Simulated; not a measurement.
One stationary structure of Hf. All values below come from r2SCAN (plane waves to 500 eV, PAW, scalar-relativistic).

```cif
data_Hf2
_chemical_formula_sum 'Hf2'
_space_group_name_H-M_alt 'P 1'
_space_group_IT_number 1
_cell_length_a 3.19779
_cell_length_b 3.19779
_cell_length_c 5.04743
_cell_angle_alpha 90.000
_cell_angle_beta 90.000
_cell_angle_gamma 120.000
loop_
_space_group_symop_operation_xyz
  'x, y, z'
loop_
_atom_site_label
_atom_site_type_symbol
_atom_site_fract_x
_atom_site_fract_y
_atom_site_fract_z
_atom_site_occupancy
Hf1 Hf 0.33333 0.66667 0.75000 1
Hf2 Hf 0.66667 0.33333 0.25000 1
```

Question: Determine the symmetry and give the standard cell with its independent sites.

Answer: Space group P6₃/mmc (No. 194); a = 3.198 Å, b = 3.198 Å, c = 5.047 Å, α = 90.00°, β = 90.00°, γ = 120.00°

```
atom  site  symmetry       x       y       z
----  ----  --------  ------  ------  ------
Hf      2d      -6m2  0.6667  0.3333  0.2500
```

This is the hcp (Mg type).

Question: Give the shortest distances between elements (the closest pairs, up to four, under 3.6 Å).

Answer: Hf–Hf 3.13 Å.

```json
{
 "volume_per_atom": "22.35 Å³",
 "band_gap": "no gap (metallic)",
 "Density of states at the Fermi level": "about 0.57 states/eV/atom (0.05 eV Fermi–Dirac broadening, 17×17×9 k-mesh)"
}
```

No spin polarisation in the result.

The run could not lose the symmetry of its start.

It was reached from a disturbed copy of a Im-3m (No. 229) cell (bcc (W type)), against which it lies -0.21 eV/atom.
